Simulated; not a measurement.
Input file for the program:

Input:
```yaml
crystal:
  lattice:
    - [3.976733653, 0.0, 0.0]
    - [0.0, 3.976733653, 0.0]
    - [0.0, 0.0, 3.976733653]
  atoms:
    - { symbol: Ba, position: [0.0, 0.0, 0.0] }
    - { symbol: Ti, position: [0.5, 0.5, 0.5] }
    - { symbol: O, position: [0.0, 0.5, 0.5] }
    - { symbol: O, position: [0.5, 0.5, 0.0] }
    - { symbol: O, position: [0.5, 0.0, 0.5] }
kpoints:
  mp_grid: { grid: [5, 5, 5] }
hamiltonian:
  xc: hse06
  pseudopotentials: { kind: paw }
scf:
  occupations: { method: fixed }
checkpoint: { read: static.run }
output: { bader: true, populations: true }
```

Output (shortened):

```
WARN checkpoint.read: basis.xc_grid differs: saved 2, current 1 (points along each axis for each point of the dense box …
WARN checkpoint.read: where the exact-exchange loop starts from the saved orbitals it accepts no state on its first cycle, because this run solves another …
Pseudopotential: Ba, paw, valence charge 10
Pseudopotential: Ti, paw, valence charge 12
Pseudopotential: O, paw, valence charge 6
Functional definition: HSE06
davidson cushion auto → on  (no smearing: the cushion is to keep the highest requested band from converging to the state above it …
Crystal: 5 atoms, lattice volume = 62.890 Å³
Basis set: ecut = 420 eV, 1237 PW (Γ)
Bands: 25, of which v1, the nominal top of the filled ones, is band 20 counted from 1 (19 counted from 0)
Symmetry: 48 space group operations
Space group: Pm-3m (ITA 221), of the structure as read, at distance tolerance 4.0e-5 Å
k-points: 10 of 125
Exchange kernel: α = 0.2500, screened, ω = 0.2079 Å⁻¹, Wigner–Seitz truncation, v(0) = 1045.2309 eV·Å³, q-mesh 5×5×5, nearest image of the exchange supercell L …
Frozen-core exchange: fock
iter 1 solved again at ethr=2.95e-10 eV; its pass at ethr=1.00e-1 eV (dr2=1.18e-7 eV) is discarded
SCF iter   1: F=—  HF=-10163.450978 eV  |F-HF|=—  |Δ(HF+E_count)|=         —  Δρ=1.92e-5  dr2=1.50e-7  ethr=2.95e-10  ⟨swp⟩=4.9  Hψ=1286  notcnv=0
preconditioner: auto → none
SCF iter   2: F=—  HF=-10163.450978 eV  |F-HF|=—  |Δ(HF+E_count)|=   4.37e-9  Δρ=1.47e-5  dr2=1.38e-7  ethr=2.95e-10  ⟨swp⟩=4.1  Hψ=775  notcnv=0
iter 3 solved again at ethr=1.05e-11 eV; its pass at ethr=2.95e-10 eV (dr2=4.21e-9 eV) is discarded
SCF iter   3: F=-10163.450978 eV  HF=-10163.450978 eV  |F-HF|=8.11e-10  |Δ(HF+E_count)|=   2.73e-8  Δρ=5.84e-6  dr2=1.80e-8  ethr=1.05e-11  ⟨swp⟩=3.7  Hψ=1285  notcnv=0
SCF 1 converged in 3 iterations: F = -10163.450978 eV  dr2 = 1.80e-8
hybrid outer 1: dexx = +4.297e-8 eV, tail = 7.22e-7 eV
Crystal: 5 atoms, lattice volume = 62.890 Å³
Exchange kernel: α = 0.2500, screened, ω = 0.2079 Å⁻¹, Wigner–Seitz truncation, v(0) = 1045.2309 eV·Å³, q-mesh 5×5×5, nearest image of the exchange supercell L …
Frozen-core exchange: fock
SCF iter   1: F=—  HF=-10163.450984 eV  |F-HF|=—  |Δ(HF+E_count)|=         —  Δρ=1.81e-5  dr2=1.88e-7  ethr=9.02e-9  ⟨swp⟩=2.0  Hψ=550  notcnv=0
preconditioner: auto → none
SCF iter   2: F=—  HF=-10163.450984 eV  |F-HF|=—  |Δ(HF+E_count)|=   6.69e-9  Δρ=1.75e-5  dr2=1.94e-7  ethr=4.68e-10  ⟨swp⟩=4.2  Hψ=773  notcnv=0
iter 3 solved again at ethr=4.50e-12 eV; its pass at ethr=4.68e-10 eV (dr2=1.80e-9 eV) is discarded
SCF iter   3: F=-10163.450984 eV  HF=-10163.450984 eV  |F-HF|=1.40e-10  |Δ(HF+E_count)|=   4.42e-8  Δρ=3.46e-6  dr2=1.01e-8  ethr=4.50e-12  ⟨swp⟩=4.4  Hψ=1441  notcnv=0
SCF 2 converged in 3 iterations: F = -10163.450984 eV  dr2 = 1.01e-8
hybrid outer 2: dexx = +3.762e-8 eV, tail = 2.08e-8 eV, Δε = 5.43e-4 eV (about 1.15e-4 eV left of the loop's levels)
hybrid SCF converged: 2 outer / 6 inner (+0 warm-up), last move |dexx| = 3.76e-8 eV, tail = 2.08e-8 eV
Stability not checked (fock_operator)
Free energy (F): -10163.450984 eV
Frozen-core exchange: fock
Harris-Foulkes:  -10163.450984 eV  (|F-HF|=1.40e-10)
Internal energy: -10163.450984 eV  (E = F + TS)
E sigma→0 (E₀):  -10163.450984 eV
Fermi energy:    9.485815 eV
--- Per-component energies (eV) ---
  E_band       = -212.214161
  E_kinetic    = 974.007196
  E_local      = -2057.568870  (includes V_loc(G=0)·N_el)
  E_nonlocal   = 196.353818
  E_hartree    = 803.315623
  E_xc         = -395.805502
  E_vxc        = -437.051155  (∫ρ·V_xc dr)
  E_exx        = -117.165636  (= α·E_x^exact, valence–valence)
  E_paw        = -6727.046974  (= ΣΔE_a)
  E_vpaw       = -260.262644  (= ΣTr[D̂ρ^β])
  E_aug_tail   = 0.007469  (compensation charges beyond the density's cutoff)
  E_ewald      = -2839.147963
  E_core_change = -0.400145  (= ΣΔE_core)
  E_smearing   =  0.000000  (= −TS)
  E_closure    =  0.000000  (closes the sum)
  Σ components = -10163.450984   (vs F -10163.450984, Δ=0.00e0)
  [band-id]    e_kinetic+e_local+e_nonlocal+2·e_hartree+e_vxc+2·e_exx+e_vpaw+e_augmentation_tail = -212.214212   (vs E_band -212.214161, Δ=-5.12e-5)
--- Band table (eV; the first three rows and the last of 10) ---
  k-point 0: bands = ["-51.2984", "-25.8760", "-25.8760", "-25.8760", "-16.3705", "-8.9519", "-8.2722", "-8.2722", "-0.5562", "-0.5562", "-0.5562", "7.0586", "7.0586", "7.0586", "8.3268", "8.3268", "8.3268", "9.4858", "9.4858", "9.4858", "12.8074", "12.8074"]
  k-point 1: bands = ["-51.2981", "-25.8960", "-25.8747", "-25.8747", "-16.3153", "-9.0008", "-8.2598", "-8.2001", "-0.4806", "-0.4806", "-0.3797", "6.3783", "6.9283", "6.9283", "7.9732", "7.9732", "8.0313", "8.5932", "9.2207", "9.2207", "12.8592", "13.5540"]
  k-point 2: bands = ["-51.2977", "-25.9280", "-25.8724", "-25.8724", "-16.2229", "-9.1914", "-8.2396", "-7.9425", "-0.3508", "-0.3508", "-0.0929", "5.2976", "6.5877", "6.5877", "7.6127", "7.6158", "7.6573", "7.6573", "8.8799", "8.8799", "12.9464", "14.6060"]
  k-point 9: bands = ["-51.2961", "-25.9194", "-25.9192", "-25.9192", "-16.0493", "-8.1756", "-8.0179", "-8.0179", "-1.2539", "-1.2539", "-1.0167", "4.8326", "5.4564", "5.4564", "6.7041", "7.0695", "7.0695", "9.2860", "9.2860", "9.4221", "15.3856", "15.3860"]
  guard bands above this table: 3 of the run's 25 bands. The solve was not asked for them (output.publish_guard_bands: true or output.eigenvalues …
--- Löwdin populations: 5 sites ---
  site symbol       q [e]
     0     Ba      8.2211
     1     Ti     10.5889
     2      O      6.9464
     3      O      6.9464
     4      O      6.9464
  spilling = 0.008768 (of n_electrons = 40.000000)
--- Bader charges: 5 sites ---
  site symbol  charge [e]  shift [e]
     0     Ba      1.5858     0.0000
     1     Ti      2.4060     0.0033
     2      O     -1.3306     0.0011
     3      O     -1.3306     0.0011
     4      O     -1.3306     0.0011
  shift: an alarm, by how much a part of what the PAW files miss would move the charge. Where it is large, compare
  with a run on PAW files of another source; a small one proves nothing
  estimated error of the sums over rays = 4.0e-4 e
```

Cost: roughly 70 core-seconds on shared cores.

This is a known high-temperature phase of the composition, computed here at zero pressure and temperature. The HSE06 relaxation kept the symmetry of its start; its stability against distortions is not shown here. The run is not spin-polarised. Spin–orbit coupling is left out wherever it is not named.

Potentials: the later of the program's two PAW sets.

The program is a plane-wave DFT code.
